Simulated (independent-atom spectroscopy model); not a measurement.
Simulated ion backscattering from a thin film (Rutherford cross sections with L'Ecuyer screening, mean atomic weights, no energy loss or resonances); ideal resolution, and atoms about as light as the ion give no peak. Conditions: 3 MeV ⁷Li ions, scattering angle 120°.

Question: Which composition gives this spectrum?

```csv
energy (keV),relative intensity
2243,42.6
2592,100.0
2689,82.1
```

In this model the signal per atom, relative to the largest, is 0.173 for the peak at 2243, 0.609 for the peak at 2592, 1.00 for the peak at 2689.

A. NdGeIr
B. NdGe₂Ir
C. Nd₂Ge₃Ir
D. NdGe₂Ir₂

Answer: C. Assignments: 2243 Ge, 2592 Nd, 2689 Ir. Intensity over signal per atom gives Ge 42.6/0.173 ≈ 250, Nd 100.0/0.609 ≈ 160, Ir 82.1/1.00 ≈ 82, in the ratio 3 : 2 : 1.
